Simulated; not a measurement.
A starting guess for Be$_{2}$B:

```
CELL_PARAMETERS angstrom
      0.00000     2.33500     2.33500
      2.33500     0.00000     2.33500
      2.33500     2.33500     0.00000
ATOMIC_POSITIONS crystal
  Be 0.25000 0.25000 0.25000
  Be 0.75000 0.75000 0.75000
  B  0.00000 0.00000 0.00000
```

**Question.** What pressure does PBEsol (plane waves, PAW) find here?

**Answer.** -9.9 GPa.

**Question.** Cell and atoms are relaxed under the start's symmetry. What changes?

**Answer.** The volume shrinks by 7.3 % and the energy changes by -20 meV/atom; space group Fm-3m. Structure at the end of this first relaxation, on a coarse k-mesh:
```
CELL_PARAMETERS angstrom
      0.00000     2.27638     2.27638
      2.27638     0.00000     2.27638
      2.27638     2.27638     0.00000
ATOMIC_POSITIONS crystal
  Be 0.25000 0.25000 0.25000
  Be 0.75000 0.75000 0.75000
  B  0.00000 0.00000 0.00000
```

The workflow started from an entry of the Crystallography Open Database (COD). Whether it is the stable phase at ambient conditions was not checked. The cell was relaxed with PBEsol under the symmetry of its start; whether a distortion lowers the energy is not shown.

Potentials: the later of the program's two PAW sets.
